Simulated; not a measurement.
Input file for the program:

Input:
```yaml
crystal:
  lattice:
    - [0.0, 2.045, 2.045]
    - [2.045, 0.0, 2.045]
    - [2.045, 2.045, 0.0]
  atoms:
    - { symbol: Ag, position: [0.0, 0.0, 0.0] }
kpoints:
  mp_grid: { grid: [14, 14, 14] }
basis: { xc_grid: 2 }
hamiltonian:
  xc: lda
  pseudopotentials: { kind: paw }
scf:
  occupations: { method: gaussian, width: 0.1 }
relax:
  f_tol: 0.02
  max_steps: 150
  cell: {}
output: { eigenvalues: true }
```

Output (shortened):

```
Pseudopotential: Ag, paw, valence charge 19
Functional definition: SPW92
Crystal: 1 atoms, lattice volume = 17.104 Å³
Basis set: ecut = 420 eV, 331 PW (Γ), exchange–correlation on 40×40×40 points (8 copies of the dense FFT grid, shifted against one another)
Bands: 14, of which v1, the nominal top of the filled ones, is band 10 counted from 1 (9 counted from 0)
Symmetry: 48 space group operations
Space group: Fm-3m (ITA 225), of the structure as read, at distance tolerance 2.6e-5 Å
k-points: 104 of 2744
SCF iter   1: F=—  HF=-7458.133718 eV  |F-HF|=—  |Δ(HF+E_count)|=         —  Δρ=1.40e-2  dr2=2.86e-2  ethr=1.77e-3  ⟨swp⟩=4.6  Hψ=7208  notcnv=0
preconditioner: auto → none
SCF iter   2: F=—  HF=-7458.126730 eV  |F-HF|=—  |Δ(HF+E_count)|=   6.99e-3  Δρ=7.28e-3  dr2=5.79e-3  ethr=1.50e-4  ⟨swp⟩=2.8  Hψ=3560  notcnv=0  defer=41
SCF iter   3: F=—  HF=-7458.124931 eV  |F-HF|=—  |Δ(HF+E_count)|=   1.80e-3  Δρ=2.03e-3  dr2=1.42e-4  ethr=3.05e-5  ⟨swp⟩=2.1  Hψ=2008  notcnv=0  defer=41
SCF iter   4: F=—  HF=-7458.124911 eV  |F-HF|=—  |Δ(HF+E_count)|=   2.07e-5  Δρ=1.14e-4  dr2=1.26e-6  ethr=7.50e-7  ⟨swp⟩=2.0  Hψ=1623  notcnv=0  defer=41
SCF iter   5: F=—  HF=-7458.124891 eV  |F-HF|=—  |Δ(HF+E_count)|=   1.94e-5  Δρ=1.75e-5  dr2=3.26e-8  ethr=6.64e-9  ⟨swp⟩=2.0  Hψ=1961  notcnv=0  defer=41
SCF iter   6: F=-7458.124891 eV  HF=-7458.124891 eV  |F-HF|=3.08e-10  |Δ(HF+E_count)|=   7.11e-9  Δρ=2.04e-6  dr2=4.28e-10  ethr=1.72e-10  ⟨swp⟩=3.2  Hψ=4997  notcnv=0
SCF 1 converged in 6 iterations: F = -7458.124891 eV  dr2 = 4.28e-10
relax step   1: F+E_penalty+E_count = -7458.12489131 eV  Δ(F+E_penalty+E_count) = +0.000e0 eV  max|allowed force component| = 0.000e0 eV/Å  Δτ_max = 0.0000 Å  P = -7.650 GPa  Ω = 17.104 Å³  (6 SCF iters, dr2 threshold 1.00e-7 eV, accepted)
Crystal: 1 atoms, lattice volume = 15.004 Å³
Basis set: ecut = 420 eV, 283 PW (Γ), exchange–correlation on 40×40×40 points (8 copies of the dense FFT grid, shifted against one another)
iter 1 solved again at ethr=1.50e-4 eV; its pass at ethr=3.10e-3 eV (dr2=2.85e-2 eV) is discarded
SCF iter   1: F=—  HF=-7458.130967 eV  |F-HF|=—  |Δ(HF+E_count)|=         —  Δρ=1.35e-2  dr2=2.85e-2  ethr=1.50e-4  ⟨swp⟩=1.0  Hψ=9775  notcnv=0
preconditioner: auto → none
SCF iter   2: F=—  HF=-7458.123501 eV  |F-HF|=—  |Δ(HF+E_count)|=   7.47e-3  Δρ=7.55e-3  dr2=4.18e-3  ethr=1.50e-4  ⟨swp⟩=2.1  Hψ=2503  notcnv=0
SCF iter   3: F=—  HF=-7458.122087 eV  |F-HF|=—  |Δ(HF+E_count)|=   1.41e-3  Δρ=2.28e-3  dr2=3.29e-4  ethr=2.20e-5  ⟨swp⟩=2.4  Hψ=2381  notcnv=0
SCF iter   4: F=—  HF=-7458.121961 eV  |F-HF|=—  |Δ(HF+E_count)|=   1.25e-4  Δρ=1.57e-4  dr2=1.09e-6  ethr=1.73e-6  ⟨swp⟩=2.1  Hψ=1794  notcnv=0
SCF iter   5: F=—  HF=-7458.121965 eV  |F-HF|=—  |Δ(HF+E_count)|=   3.43e-6  Δρ=2.37e-5  dr2=5.13e-8  ethr=5.26e-10  ⟨swp⟩=5.0  Hψ=6901  notcnv=0
SCF iter   6: F=-7458.121965 eV  HF=-7458.121965 eV  |F-HF|=1.84e-10  |Δ(HF+E_count)|=   8.00e-9  Δρ=2.07e-6  dr2=2.85e-10  ethr=2.70e-10  ⟨swp⟩=1.5  Hψ=4460  notcnv=0
SCF 2 converged in 6 iterations: F = -7458.121965 eV  dr2 = 2.85e-10
relax step   2: F+E_penalty+E_count = -7458.12196463 eV  Δ(F+E_penalty+E_count) = +2.927e-3 eV  max|allowed force component| = 0.000e0 eV/Å  Δτ_max = 0.0000 Å  P = +10.876 GPa  Ω = 15.004 Å³  energy of the carried Pulay correction = +2.900e-4 eV  (6 SCF …
Crystal: 1 atoms, lattice volume = 16.170 Å³
iter 1 solved again at ethr=5.27e-5 eV; its pass at ethr=3.10e-3 eV (dr2=1.00e-2 eV) is discarded
SCF iter   1: F=—  HF=-7458.155863 eV  |F-HF|=—  |Δ(HF+E_count)|=         —  Δρ=7.58e-3  dr2=1.02e-2  ethr=5.27e-5  ⟨swp⟩=1.0  Hψ=9761  notcnv=0
preconditioner: auto → none
SCF iter   2: F=—  HF=-7458.153302 eV  |F-HF|=—  |Δ(HF+E_count)|=   2.56e-3  Δρ=4.61e-3  dr2=1.73e-3  ethr=5.27e-5  ⟨swp⟩=2.1  Hψ=2133  notcnv=0
SCF iter   3: F=—  HF=-7458.152751 eV  |F-HF|=—  |Δ(HF+E_count)|=   5.52e-4  Δρ=1.37e-3  dr2=1.40e-4  ethr=9.10e-6  ⟨swp⟩=2.4  Hψ=2206  notcnv=0
SCF iter   4: F=—  HF=-7458.152698 eV  |F-HF|=—  |Δ(HF+E_count)|=   5.25e-5  Δρ=1.20e-4  dr2=7.71e-7  ethr=7.39e-7  ⟨swp⟩=2.0  Hψ=2077  notcnv=0
SCF iter   5: F=—  HF=-7458.152688 eV  |F-HF|=—  |Δ(HF+E_count)|=   9.93e-6  Δρ=6.81e-6  dr2=3.09e-9  ethr=4.06e-9  ⟨swp⟩=3.0  Hψ=2441  notcnv=0
SCF iter   6: F=—  HF=-7458.152688 eV  |F-HF|=—  |Δ(HF+E_count)|=   1.13e-9  Δρ=7.03e-7  dr2=3.22e-11  ethr=1.63e-11  ⟨swp⟩=2.0  Hψ=1701  notcnv=0
SCF iter   7: F=-7458.152688 eV  HF=-7458.152688 eV  |F-HF|=0.00e0  |Δ(HF+E_count)|=  1.00e-11  Δρ=1.65e-8  dr2=1.98e-14  ethr=1.00e-12  ⟨swp⟩=5.0  Hψ=5283  notcnv=0
SCF 3 converged in 7 iterations: F = -7458.152688 eV  dr2 = 1.98e-14
relax step   3: F+E_penalty+E_count = -7458.15268816 eV  Δ(F+E_penalty+E_count) = -2.780e-2 eV  max|allowed force component| = 0.000e0 eV/Å  Δτ_max = 0.0000 Å  P = -1.402 GPa  Ω = 16.170 Å³  energy of the carried Pulay correction = +1.245e-4 eV  (7 SCF iters, accepted)
Crystal: 1 atoms, lattice volume = 16.003 Å³
iter 1 solved again at ethr=8.89e-7 eV; its pass at ethr=3.10e-3 eV (dr2=1.69e-4 eV) is discarded
SCF iter   1: F=—  HF=-7458.153522 eV  |F-HF|=—  |Δ(HF+E_count)|=         —  Δρ=1.07e-3  dr2=2.00e-4  ethr=8.89e-7  ⟨swp⟩=2.1  Hψ=9250  notcnv=0
preconditioner: auto → none
SCF iter   2: F=—  HF=-7458.153478 eV  |F-HF|=—  |Δ(HF+E_count)|=   4.45e-5  Δρ=6.38e-4  dr2=3.33e-5  ethr=8.89e-7  ⟨swp⟩=2.0  Hψ=2048  notcnv=0
SCF iter   3: F=—  HF=-7458.153445 eV  |F-HF|=—  |Δ(HF+E_count)|=   3.30e-5  Δρ=1.84e-4  dr2=2.46e-6  ethr=1.75e-7  ⟨swp⟩=2.3  Hψ=2149  notcnv=0
SCF iter   4: F=-7458.153444 eV  HF=-7458.153444 eV  |F-HF|=1.92e-9  |Δ(HF+E_count)|=   8.63e-7  Δρ=1.46e-5  dr2=1.10e-8  ethr=5.26e-10  ⟨swp⟩=2.7  Hψ=5191  notcnv=0
SCF 4 converged in 4 iterations: F = -7458.153444 eV  dr2 = 1.10e-8
relax step   4: F+E_penalty+E_count = -7458.15344403 eV  Δ(F+E_penalty+E_count) = -7.559e-4 eV  max|allowed force component| = 0.000e0 eV/Å  Δτ_max = 0.0000 Å  P = +0.008 GPa  Ω = 16.003 Å³  energy of the carried Pulay correction = +1.475e-4 eV  (4 SCF iters, …
Crystal: 1 atoms, lattice volume = 16.003 Å³
iter 1 solved again at ethr=1.38e-7 eV; its pass at ethr=3.10e-3 eV (dr2=2.62e-5 eV) is discarded
SCF iter   1: F=—  HF=-7458.153263 eV  |F-HF|=—  |Δ(HF+E_count)|=         —  Δρ=1.18e-4  dr2=4.10e-7  ethr=1.38e-7  ⟨swp⟩=2.4  Hψ=10684  notcnv=0
preconditioner: auto → none
SCF iter   2: F=—  HF=-7458.153257 eV  |F-HF|=—  |Δ(HF+E_count)|=   6.09e-6  Δρ=5.17e-5  dr2=1.25e-7  ethr=2.16e-9  ⟨swp⟩=2.0  Hψ=2447  notcnv=0
SCF iter   3: F=—  HF=-7458.153257 eV  |F-HF|=—  |Δ(HF+E_count)|=   1.19e-8  Δρ=2.36e-5  dr2=1.76e-8  ethr=6.55e-10  ⟨swp⟩=2.5  Hψ=2021  notcnv=0
SCF iter   4: F=—  HF=-7458.153257 eV  |F-HF|=—  |Δ(HF+E_count)|=   2.15e-9  Δρ=2.48e-6  dr2=1.46e-10  ethr=9.29e-11  ⟨swp⟩=2.0  Hψ=2439  notcnv=0
SCF iter   5: F=-7458.153257 eV  HF=-7458.153257 eV  |F-HF|=1.82e-12  |Δ(HF+E_count)|=  1.25e-10  Δρ=6.46e-8  dr2=3.48e-13  ethr=1.00e-12  ⟨swp⟩=3.6  Hψ=5429  notcnv=0
SCF 5 converged in 5 iterations: F = -7458.153257 eV  dr2 = 3.48e-13
relax step   5: F+E_penalty+E_count = -7458.15325737 eV  Δ(F+E_penalty+E_count) = +1.867e-4 eV  max|allowed force component| = 0.000e0 eV/Å  Δτ_max = 0.0000 Å  P = +0.017 GPa  Ω = 16.003 Å³  stress off target by 1.73e-2 GPa  SCF on the basis re-selected at …
basis re-selected at this cell: Δ(F+E_penalty+E_count) = +1.867e-4 eV, ΔP = +0.009 GPa vs the last step
SCF converged after 5 iterations
Stability not checked: this state was not tested for a lower state beside it, because too few of the mixer's solves of this state at the end of the SCF gave a …
Free energy (F): -7458.153257 eV
Harris-Foulkes:  -7458.153257 eV  (|F-HF|=1.82e-12)
Internal energy: -7458.152496 eV  (E = F + TS)
E sigma→0 (E₀):  -7458.152877 eV
Entropy (-TS):   -0.000761 eV (-0.761 meV/atom)
Fermi energy:    18.363103 eV
--- Per-component energies (eV) ---
  E_band       = -215.553845
  E_kinetic    = 528.342450
  E_local      = -2098.242727  (includes V_loc(G=0)·N_el)
  E_nonlocal   = 86.180303
  E_hartree    = 958.190378
  E_xc         = -184.333909
  E_vxc        = -235.459676  (∫ρ·V_xc dr)
  E_paw        = -3770.036699  (= ΣΔE_a)
  E_vpaw       = -412.755160  (= ΣTr[D̂ρ^β])
  E_aug_tail   = 0.000244  (compensation charges beyond the density's cutoff)
  E_ewald      = -2978.977344
  E_core_change = 0.724807  (= ΣΔE_core)
  E_smearing   = -0.000761  (= −TS)
  E_closure    = 0.000000  (closes the sum)
  Σ components = -7458.153257   (vs F -7458.153257, Δ=0.00e0)
  [band-id]    e_kinetic+e_local+e_nonlocal+2·e_hartree+e_vxc+e_vpaw+e_augmentation_tail = -215.553810   (vs E_band -215.553845, Δ=3.52e-5)
--- Forces (eV/Å), atoms counted from 1 ---
  atom   1  Ag     0.00000000     0.00000000     0.00000000
  max |Σ_I F_I| component: 0.0 eV/Å
--- Stress (GPa, compression-positive) ---
        0.017285       0.000000       0.000000
        0.000000       0.017285       0.000000
        0.000000       0.000000       0.017285
  P = ⅓ Tr σ = 0.0173 GPa (0.173 kbar)
--- Band table (eV; the first three rows and the last of 104) ---
  k-point 0: bands = ["-73.4791", "-36.9112", "-36.9112", "-36.9112", "10.0962", "13.4451", "13.4451", "13.4451", "14.6273", "14.6273", "34.4401", "38.3084", "38.3084", "38.3084"]
  k-point 1: bands = ["-73.4779", "-36.9219", "-36.9128", "-36.9128", "10.2644", "13.4029", "13.4942", "13.4942", "14.6081", "14.6081", "34.5061", "37.1042", "38.4181", "38.4181"]
  k-point 2: bands = ["-73.4746", "-36.9516", "-36.9172", "-36.9172", "10.7355", "13.3236", "13.6075", "13.6075", "14.5851", "14.5851", "33.8678", "35.5675", "38.6751", "38.6751"]
  k-point 103: bands = ["-73.4477", "-37.0666", "-37.0398", "-36.9937", "12.3724", "12.7631", "13.5154", "14.6797", "15.7639", "23.6916", "25.5250", "25.7098", "27.1222", "40.4090"]
--- Relaxed structure (4 steps of the walk, 3 accepted, 1 SCFs on fresh bases) ---
  F+E_penalty+E_count = -7458.15325737 eV   max|allowed force component| = 0.000e0 eV/Å   (the final SCF, on the basis selected at the relaxed cell)
  cell:  # Å, volume = 16.0031 Å³
    - [0.0, 2.000129362718913, 2.000129362718913]
    - [2.000129362718913, 0.0, 2.000129362718913]
    - [2.000129362718913, 2.000129362718913, 0.0]
  atoms:
    - { symbol: Ag, position: [0.0, 0.0, 0.0] }
```

Cost: roughly 10 core-seconds on shared cores.

The LDA relaxation kept the symmetry of its start. The run is not spin-polarised. Scalar-relativistic: spin–orbit coupling is off unless named, which matters more the heavier the elements.

Potentials: the later of the program's two PAW sets.

The program is a plane-wave DFT code.
